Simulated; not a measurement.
InPd3N (anti-perovskite, space group No. 221), the unnamed program at the r²SCAN level (PAW), all energies at zero smearing, with the estimated change up to a 700 eV cutoff added, with one set of potentials and settings (totals compare only within such a set). Cell of 5 atoms (1 In, 3 Pd, 1 N): -26954.150 eV.

```
element              reference phase  E (eV/atom)
-------  ---------------------------  -----------
In       I4/mmm, 1 atoms in the cell   -5611.8812
Pd        Fm-3m, 1 atoms in the cell   -6985.7628
N          Pa-3, 8 atoms in the cell    -384.8341
```

Formation energy per atom, worked out: (-26954.150 − 1×(-5611.8812) − 3×(-6985.7628) − 1×(-384.8341))/5 = -0.029 eV/atom (-3 kJ per mol of atoms), at 0 K, without zero-point energy or fitted corrections.

Space group Pm-3m (anti-perovskite). The start of the workflow was typed in or built on a structure type; neither database checked (COD, Materials Project) lists it. Its standing as an ambient phase is unchecked. The cell was relaxed with r²SCAN under the symmetry of its start; its stability against distortions is not shown here. No spin polarisation was allowed. The references are the lowest solids computed at this level, not always the standard phases (solids in place of the gases).

Potentials: the earlier of the program's two PAW sets. The files were generated under PBE; for other functionals the program regenerates the frozen cores, and for LDA and PBEsol the local potential too.
